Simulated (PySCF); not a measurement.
A molecule has these computed properties:

```
Quantity                                                                                               Result
-------------------------------------------------------------------------------------------------  ----------
highest occupied level (r2SCAN/def2-TZVPD, PySCF; gas phase, geometry TPSSh-D3(BJ)/def2-TZVP)       -14.89 eV
highest occupied level (PBE/def2-TZVPD, PySCF; gas phase, geometry TPSSh-D3(BJ)/def2-TZVP)          -14.54 eV
orbital gap (PBE0/def2-TZVPD, PySCF; gas phase, geometry PBE0-D3(BJ)/def2-TZVP)                       7.07 eV
orbital gap (r2SCAN/def2-TZVPD, PySCF; gas phase, geometry TPSSh-D3(BJ)/def2-TZVP)                    5.35 eV
mean static polarisability (PBE0/def2-TZVPD, PySCF; gas phase, geometry PBE0-D3(BJ)/def2-TZVP)     44.4 bohr³
highest occupied level (PBE0/def2-TZVPD, PySCF; gas phase, geometry PBE0-D3(BJ)/def2-TZVP)          -15.96 eV
mean static polarisability (PBE/def2-TZVPD, PySCF; gas phase, geometry TPSSh-D3(BJ)/def2-TZVP)     46.1 bohr³
mean static polarisability (r2SCAN/def2-TZVPD, PySCF; gas phase, geometry TPSSh-D3(BJ)/def2-TZVP)  44.8 bohr³
orbital gap (PBE/def2-TZVPD, PySCF; gas phase, geometry TPSSh-D3(BJ)/def2-TZVP)                       4.78 eV
```

Identify it.
A. ClFMg (SMILES [F][Mg][Cl])
B. ClZn+ (SMILES [Cl][Zn+])
C. HCl2Si+ (SMILES Cl[SiH+]Cl)
D. BeClF (SMILES [F][Be][Cl])

C, HCl2Si+ (SMILES Cl[SiH+]Cl). The others differ: BeClF (SMILES [F][Be][Cl]) has highest occupied level -8.39 eV (PBE/def2-TZVPD, PySCF; gas phase, geometry PBE-D3(BJ)/def2-TZVP) and mean static polarisability 29.2 bohr³ (PBE/def2-TZVPD, PySCF; gas phase, geometry PBE-D3(BJ)/def2-TZVP); ClZn+ (SMILES [Cl][Zn+]) has orbital gap 1.70 eV (PBE/def2-TZVPD, PySCF; gas phase, geometry B3LYP-D3(BJ)/def2-TZVP) and orbital gap 3.87 eV (PBE0/def2-TZVPD, PySCF; gas phase, geometry B3LYP-D3(BJ)/def2-TZVP); ClFMg (SMILES [F][Mg][Cl]) has highest occupied level -7.68 eV (PBE/def2-TZVPD, PySCF; gas phase, geometry B3LYP-D3(BJ)/def2-TZVP) and highest occupied level -9.05 eV (PBE0/def2-TZVPD, PySCF; gas phase, geometry B3LYP-D3(BJ)/def2-TZVP).
